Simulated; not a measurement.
# MnC2, a known structure type with other elements, at an estimated volume

```xyz
6
Lattice="4.3888 0.0000 0.0000 0.0000 4.3888 0.0000 0.0000 0.0000 2.9349" Properties=species:S:1:pos:R:3 pbc="T T T"
C     1.3430    1.3430    0.0000
C     0.8514    3.5374    1.4675
C     3.0458    3.0458    0.0000
C     3.5374    0.8514    1.4675
Mn    0.0000    0.0000    0.0000
Mn    2.1944    2.1944    1.4675
```

Level: r2SCAN, no spin polarisation; 500 eV; 6×6×9 Γ-centred mesh; cold occupations (width 0.0344 eV); the program, fixed geometry.

Problem. What do density and ELF say about some of the short contacts?

Solution. C–Mn at 1.90 Å: least valence density 0.89 e/Å³ and ELF 0.45 there. These are pseudo-fields; inside the PAW spheres they differ from the all-electron ones.

Problem. What is the formation energy?

Solution. 1.81 eV an atom against the elements' usual phases (free molecules for gases, crystals otherwise, with no correction for O₂ or N₂), so at this geometry it isn't bound against them. Relaxing would lower it.

Problem. Is the cell too large or too small?

Solution. The pressure is 2.4 GPa (compression positive), so with the atoms held at these fractions the cell would first expand; the forces are large, so a full relaxation may end otherwise. The principal stresses -19.4, 13.3, 13.3 GPa differ, so its shape would change too.

Problem. Metal or insulator?

Solution. It is a metal, with about 3.2 states/eV a cell as the mean within 0.25 eV of the Fermi level, mostly Mn d (51 %) and C p (44 %).

Origin: a known structure type with other elements, at an estimated volume, so it need not be a known compound. Caveats: no spin polarisation, so a magnetic state may lie lower; atoms or cell far from equilibrium.

Cost: the run behind this (6 atoms in its input) took 49 s of wall time on one thread (processor not recorded). Command: `dft run input.yaml --threads 1 --pin off --max-ram 2560MiB --backend cpu --events-out ev --progress --plain --runs-dir out`. The program was a development build.
